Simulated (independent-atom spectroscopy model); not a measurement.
Calculated for a thin film: kinematic factor at the mean atomic weight, Rutherford cross section in the laboratory frame with L'Ecuyer screening, area = atoms × cross section. Energy loss, isotope splitting and nuclear resonances are left out, resolution is ideal, and atoms about as light as the ion give no peak. Conditions: 2 MeV ⁴He ions, scattering angle 170°.

Question: Which composition gives this spectrum?

```
energy (keV)  relative intensity
        1131                 3.1
        1825                80.7
        1844               100.0
```

In this model the signal per atom, relative to the largest, is 0.0314 for the peak at 1131, 0.807 for the peak at 1825, 1.00 for the peak at 1844.

A. YbSiPt
B. Yb₂Si₂Pt
C. YbSi₂Pt₂
D. YbSiPt₂

Answer: A. Assignments: 1131 Si, 1825 Yb, 1844 Pt. Intensity over signal per atom gives Si 3.1/0.0314 ≈ 100, Yb 80.7/0.807 ≈ 100, Pt 100.0/1.00 ≈ 100, in the ratio 1 : 1 : 1.
